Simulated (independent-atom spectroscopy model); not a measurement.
Calculated: specular X-ray reflectivity by Parratt recursion with Névot-Croce roughness and Henke factors; no beam divergence or background; θ is the grazing angle of incidence, not 2θ. Photon energy 17479.3 eV (λ = 0.7093 Å).

Question: A film of CuO lies on Al₂O₃ (density 3.95 g/cm³, roughness 0.23 nm). What thickness, density and surface roughness give this curve?

```
θ (°)  log₁₀ R
 0.07    -0.01
 0.09    -0.02
 0.11    -0.03
 0.13    -0.04
 0.15    -0.09
 0.17    -0.51
 0.19    -0.96
 0.21    -1.26
 0.23    -1.90
 0.25    -1.59
 0.27    -1.97
 0.29    -2.52
 0.31    -2.13
 0.33    -2.30
 0.35    -3.00
 0.37    -2.72
 0.39    -2.59
 0.41    -3.03
 0.43    -3.49
 0.45    -3.01
 0.47    -3.08
 0.49    -3.74
 0.51    -3.71
 0.53    -3.34
 0.55    -3.56
 0.57    -4.45
 0.59    -3.91
 0.61    -3.67
 0.63    -4.04
 0.65    -5.06
 0.67    -4.14
 0.69    -4.01
 0.71    -4.53
 0.73    -5.35
 0.75    -4.37
 0.77    -4.35
 0.79    -5.05
 0.81    -5.41
 0.83    -4.62
 0.85    -4.68
 0.87    -5.60
 0.89    -5.46
 0.91    -4.86
 0.93    -5.01
 0.95    -6.08
 0.97    -5.54
 0.99    -5.11
 1.01    -5.33
 1.03    -6.30
 1.05    -5.65
```

Answer: The curve was made with thickness 25.9 nm, density 6.18 g/cm³ and roughness 0.62 nm. In a fit the fringe spacing fixes the thickness, the fringe contrast, and the critical angle where the film's is the higher one, the density, and the decay at high angle the roughness. Three successive clear minima on this grid, from 0.87° to 1.03°, give λ/(2Δsin θ) ≈ 25 nm without a refraction correction.
